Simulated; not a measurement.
# Property card for KSn2O2

KSn₂O₂:
Space group P-4m2 (No. 115); a = 3.838 Å, b = 3.838 Å, c = 8.762 Å, α = 90.00°, β = 90.00°, γ = 90.00°

```json
[
 {"atom": "Sn", "site": "2g", "symmetry": "2mm.", "x": "0.0000", "y": "0.5000", "z": "0.1333"},
 {"atom": "O", "site": "1b", "symmetry": "-4m2", "x": "0.5000", "y": "0.5000", "z": "0.0000"},
 {"atom": "O", "site": "1a", "symmetry": "-4m2", "x": "0.0000", "y": "0.0000", "z": "0.0000"},
 {"atom": "K", "site": "1d", "symmetry": "-4m2", "x": "0.0000", "y": "0.0000", "z": "0.5000"}
]
```

Space group P-4m2 (No. 115); conventional cell a = 3.838 Å, b = 3.838 Å, c = 8.762 Å, α = 90.00°, β = 90.00°, γ = 90.00°.

Method: the unnamed program at the PBE+D3(BJ) level (PAW). Structure relaxed to zero pressure with the same functional. Other levels are named where they apply.

**Cell and energy**

- Volume per atom: 25.81 Å³
- Density: 3.97 g/cm³
- Formation energy from the elements (no fitted shifts): -0.93 eV/atom

**Electronic structure**

Electronic character: metallic (no gap)
Density of states at the Fermi level: 1.3 states/eV per atom (mean over ±0.08 eV)
Gap with spin–orbit coupling: none (metallic)

**Phonons**

- Highest zone-centre frequency: 52.7 meV
- Zone-centre stability: no imaginary mode at Γ

The cell is a constructed one: a structure type filled with these elements; neither database checked (COD, Materials Project) lists it. Whether it is the stable phase at ambient conditions was not checked. The cell was relaxed with PBE+D3(BJ) under the symmetry of its start. With an odd number of electrons in the cell and no spin polarisation, the count alone makes it a metal. As this level gives no gap, phonon frequencies hold no LO–TO term and depend on the k-mesh and smearing (Fermi–Dirac, 0.1 eV here). The references are the lowest solids computed at this level, not always the standard phases (solids in place of the gases). Spin–orbit coupling is left out wherever it is not named.

Potentials: the later of the program's two PAW sets.
